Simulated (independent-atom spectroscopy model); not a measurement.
Calculated thin-foil intensities (RBEB ionisation, xraylib yields and rates) for an ideal detector. Only a fixed set of main lines is modelled (Kα, Kβ; from Sc Lℓ, Lη, Lα, Lβ1-4,6,15, Lγ1-3; from Gd Mα and Mβ, which are rough), and Siegbahn partners within 80 eV are merged at their weighted mean. Lines under 0.5 % are left out. Conditions: 300 keV beam, spectrum up to 20 keV.

Q: Which composition gives this spectrum?

```csv
energy (keV),relative intensity
0.277,6.4
0.615,7.4
0.628,2.0
0.705,69.9
0.718,20.0
0.792,4.0
1.239,6.8
1.272,2.6
6.269,11.1
6.400,100.0
6.940,0.97
6.977,5.0
7.058,13.4
7.097,1.4
7.367,1.9
8.105,0.87
8.413,0.56
```

In this model the signal per atom, relative to the largest, is 0.362 for the peak at 0.277, 1.00 for the peak at 6.400, 0.947 for the peak at 6.269.

A. Tb₂Fe₁₇C₂
B. Tb₂Fe₁₇C₃
C. Tb₂Fe₁₇C
D. TbFeC₂

A: B. Assignments: 0.277 C Kα1,2, 0.615 Fe Lℓ, 0.628 Fe Lη, 0.705 Fe Lα1,2, 0.718 Fe Lβ1, 0.792 Fe Lβ3,4, 1.239 Tb Mα1,2, 1.272 Tb Mβ, 6.269 Tb Lα1,2, 6.400 Fe Kα1,2, 6.940 Tb Lβ4, 6.977 Tb Lβ1, 7.058 Fe Kβ1,3, 7.097 Tb Lβ3, 7.367 Tb Lβ2,15, 8.105 Tb Lγ1, 8.413 Tb Lγ2,3. Intensity over signal per atom gives C 6.4/0.362 ≈ 18, Fe 100.0/1.00 ≈ 100, Tb 11.1/0.947 ≈ 12, in the ratio 3 : 17 : 2.
